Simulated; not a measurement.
Molecular dynamics on a 2×2×1 supercell (16 atoms) of Cd2TeO (ordering on wurtzite), relaxed with r2SCAN. Forces come from PBE in a PAW code: constant energy and volume (NVE), velocities drawn at 1300 K, steps of 1.5 fs. Spin polarisation is off, nuclei are classical, and the run is far too short for thermal averages. The structure comes from a prototype and may be hypothetical.

```yaml
crystal:
  lattice:
    - [8.0725463945, 0.0, 0.0]
    - [-4.0362731973, 6.9910302509, 0.0]
    - [0.0, 0.0, 6.9309604631]
  atoms:
    - { symbol: O, position: [0.3333333333, 0.1666666667, 0.0047225642] }
    - { symbol: Te, position: [0.1666666667, 0.3333333333, 0.4819767943] }
    - { symbol: Cd, position: [0.3333333333, 0.1666666667, 0.6938280355] }
    - { symbol: Cd, position: [0.1666666667, 0.3333333333, 0.069472606] }
    - { symbol: O, position: [0.3333333333, 0.6666666667, 0.0047225642] }
    - { symbol: Te, position: [0.1666666667, 0.8333333333, 0.4819767943] }
    - { symbol: Cd, position: [0.3333333333, 0.6666666667, 0.6938280355] }
    - { symbol: Cd, position: [0.1666666667, 0.8333333333, 0.069472606] }
    - { symbol: O, position: [0.8333333333, 0.1666666667, 0.0047225642] }
    - { symbol: Te, position: [0.6666666667, 0.3333333333, 0.4819767943] }
    - { symbol: Cd, position: [0.8333333333, 0.1666666667, 0.6938280355] }
    - { symbol: Cd, position: [0.6666666667, 0.3333333333, 0.069472606] }
    - { symbol: O, position: [0.8333333333, 0.6666666667, 0.0047225642] }
    - { symbol: Te, position: [0.6666666667, 0.8333333333, 0.4819767943] }
    - { symbol: Cd, position: [0.8333333333, 0.6666666667, 0.6938280355] }
    - { symbol: Cd, position: [0.6666666667, 0.8333333333, 0.069472606] }
kpoints:
  mp_grid: { grid: [3, 3, 3] }
hamiltonian:
  xc: pbe
scf:
  occupations: { method: fermi_dirac, width: 0.112 }
md:
  ensemble: nve
  temperature: 1300
  timestep: 1.5
  n_steps: 40
  initial_velocities: maxwell_boltzmann
  seed: 7134
```

Run as `dft run input.yaml --threads 4 --pin off --max-ram 3686MiB --backend cpu --events-out ev --progress --plain --runs-dir out`. It ended after 7.6 min on 4 threads of Arm Neoverse V2, with other jobs on the host, load about 0.7 per core; peak host memory 2 GiB.

```
step  t (fs)  T (K)  free energy F from step 0 (meV/atom)  kinetic energy (meV/atom)  largest force (eV/Å)
   0       0   1300                                   0.0                      157.5                  0.10
   1     1.5   1298                                   0.3                      157.3                  0.15
   2       3   1288                                   1.5                      156.0                  0.26
   3     4.5   1269                                   3.7                      153.8                  0.40
   4       6   1243                                   6.9                      150.7                  0.55
   5     7.5   1211                                  10.8                      146.7                  0.73
   6       9   1171                                  15.6                      141.9                  0.93
   7    10.5   1127                                  21.0                      136.5                  1.13
   8      12   1078                                  27.0                      130.6                  1.33
   9    13.5   1026                                  33.3                      124.3                  1.53
  10      15    972                                  39.8                      117.8                  1.72
  11    16.5    918                                  46.3                      111.3                  1.90
  12      18    866                                  52.6                      105.0                  2.06
  13    19.5    817                                  58.6                       99.0                  2.18
  14      21    773                                  64.0                       93.6                  2.26
  15    22.5    734                                  68.8                       88.9                  2.30
  16      24    701                                  72.7                       84.9                  2.30
  17    25.5    675                                  75.9                       81.8                  2.24
  18      27    655                                  78.2                       79.4                  2.15
  19    28.5    642                                  79.8                       77.8                  2.02
  20      30    634                                  80.7                       76.9                  1.86
  21    31.5    631                                  81.1                       76.5                  1.81
  22      33    632                                  81.0                       76.6                  1.87
  23    34.5    635                                  80.6                       77.0                  1.92
```

The temperature starts at 1300 K, is lowest at step 21 (631 K, 31.5 fs) and ends at 635 K. The atoms start on their lattice sites with kinetic energy alone, so much of it first passes into potential energy. The conserved energy stays within 0.11 meV an atom. The job's limit cut the run after 23 of 40 steps.

Positions (Å) and forces (eV/Å) at step 23:
```
O    2.027   1.133   0.256     0.060   0.389  -1.098
Te  -0.062   2.488   3.350     0.529  -1.467  -0.145
Cd   2.102   1.198   4.909    -0.571  -0.294   0.144
Cd   0.031   2.331   0.485    -0.085  -0.207  -0.029
O    0.161   4.897  -0.043    -0.693  -0.891   0.095
Te  -1.970   5.784   3.236    -1.069   0.796   1.385
Cd  -0.116   4.666   4.784     0.349   0.515   1.052
Cd  -1.998   5.851   0.623     0.650   0.309  -1.098
O    6.011   0.884   0.152     0.342   0.867  -0.852
Te   4.021   2.332   3.311    -0.072  -0.697  -0.181
Cd   6.046   1.189   4.828     0.170  -0.010   0.902
Cd   4.140   2.390   0.509     0.183  -0.581  -0.188
O    4.508   4.530  -0.047    -1.171  -0.213  -0.552
Te   1.869   5.912   3.322     0.776  -0.323  -0.121
Cd   3.932   4.543   4.699     0.182   1.227   0.581
Cd   2.126   5.594   0.460     0.421   0.581   0.106
```
